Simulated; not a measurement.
CdGeAs$_{2}$ (chalcopyrite)

```
CdGeAs2
1.0
   -3.02366     3.02366     5.74486
    3.02366    -3.02366     5.74486
    3.02366     3.02366    -5.74486
Cd Ge As
2 2 4
Cartesian
  0.00000   3.02366   2.87243
  0.00000   0.00000   0.00000
  3.02366   0.00000   2.87243
  0.00000   0.00000   5.74486
  1.51183   1.67342  -1.43622
  1.51183   1.35024   4.30865
  4.37390   1.51183   1.43622
 -1.35024   1.51183   7.18108
```

The slice is a (100) plane (indices of the conventional cell) through the point (0.152, 0.125, 0.527) (fractional), spanned by u = [101] and v = [110] in vectors of this cell: u (6.05 Å) and v (11.49 Å, at 90° to u). It covers one period; positions are fractions (u, v).

The numbers are results of PBE (plane waves to 420 eV, PAW, scalar-relativistic), not measurements. k mesh 8×8×8. Inside the PAW spheres the values are not all-electron values, and peaks at nuclei hang on which shells count as valence. CdGeAs2 was relaxed with its symmetry unable to fall. Relaxed CdGeAs2 has the space group of a phase filed in the COD or a table of measured cells, and wasn't matched to it further.

Task: Sketch the valence electron density on this plane as a map.

Result: 
```
v \ u  0.00  0.12  0.24  0.35  0.47  0.59  0.71  0.82  0.94
-----  ----  ----  ----  ----  ----  ----  ----  ----  ----
0.88   -0.8  -0.9  -1.0  -1.0  -0.9  -0.9  -1.0  -1.0  -0.9
0.75   -1.9  -1.5  -0.8   0.1   1.4   0.2  -0.8  -1.5  -1.9
0.62   -0.9  -1.0  -1.0  -0.9  -0.9  -1.0  -1.0  -0.9  -0.8
0.50    1.2  -0.4  -1.1  -1.7  -1.9  -1.6  -0.9   0.1   1.5
0.38   -0.9  -1.0  -1.0  -0.9  -0.9  -1.0  -1.0  -0.9  -0.8
0.25   -1.9  -1.5  -0.8   0.1   1.4   0.2  -0.8  -1.5  -1.9
0.12   -0.8  -0.9  -1.0  -1.0  -0.9  -0.9  -1.0  -1.0  -0.9
0.00    1.5   0.2  -0.8  -1.6  -1.9  -1.7  -1.2  -0.4   1.1
```

Values: log₁₀ of the valence density in e/Å³. The scale is logarithmic, as a density can span decades between atoms and voids.
